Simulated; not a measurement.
CdS (wurtzite, P6_3mc) under volume change, PBEsol (plane waves, PAW), shape and atoms relaxed at each volume.

```tsv
V (Å³/atom)	E − E(relaxed) (meV/atom)	P (GPa)	gap on the k-mesh (eV)
22.487	45.6	7.17	1.29
23.229	?	?	?
23.970	4.5	2.00	1.16
24.711	0.0	0.00	1.09
25.453	4.0	-1.69	1.03
26.194	15.2	-3.12	0.96
26.935	?	?	?
```

Problem. Fill in the missing entries.

Solution. 
- 26.935, E − E(relaxed) (meV/atom): 32.6
- 26.935, P (GPa): -4.33
- 26.935, gap on the k-mesh (eV): 0.90
- 23.229, E − E(relaxed) (meV/atom): 19.1
- 23.229, P (GPa): 4.37
- 23.229, gap on the k-mesh (eV): 1.22

Problem. What does a third-order Birch–Murnaghan fit give for V₀, B₀ and B′?

Solution. V₀ = 24.71 Å³/atom, B₀ = 61.2 GPa, B′ = 4.6.

Problem. How does the gap respond to pressure near equilibrium?

Solution. dE_g/d ln V ≈ -2.2 eV, so dE_g/dP = −(dE_g/d ln V)/B₀ ≈ 35 meV/GPa (for the gap sampled on this mesh).

The PBEsol relaxation kept the symmetry of its start. Spin–orbit coupling is left out wherever it is not named.

Potentials: the earlier of the program's two PAW sets. The files were generated under PBE; for other functionals the program regenerates the frozen cores, and for LDA and PBEsol the local potential too.
